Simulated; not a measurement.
Polymorphs of N, each relaxed with PBE+D3(BJ) (plane waves, PAW):

A: P6_3/mmc
a = b = 3.7966 Å, c = 7.4898 Å, α = β = 90.00°, γ = 120.00°

| atom | site | symmetry | x | y | z |
|---|---|---|---|---|---|
| N | 4f | 3m. | 0.3333 | 0.6667 | 0.1764 |

B: P4_2/mnm
a = b = 4.0886 Å, c = 5.3387 Å, α = β = γ = 90.00°

| atom | site | symmetry | x | y | z |
|---|---|---|---|---|---|
| N | 4f | m.2m | 0.0953 | 0.0953 | 0.0000 |

### Question
Put the candidates in order of energy per atom at 0 K, lowest first, for PBE+D3(BJ).

### Answer
B (+0 meV/atom), A (+8 meV/atom)

### Question
Give each one's gap.

### Answer
A 7.12 eV; B 6.98 eV.

Not the usual ambient phase: A; B. Gas or liquid at ambient conditions: A; B. All cells were relaxed under the symmetry of their starts (and spin orders); stability against distortions was not tested throughout.

Energies hold the estimated change up to a 700 eV cutoff; steps of a few meV lie near the error of the meshes.

Potentials: the later of the program's two PAW sets.
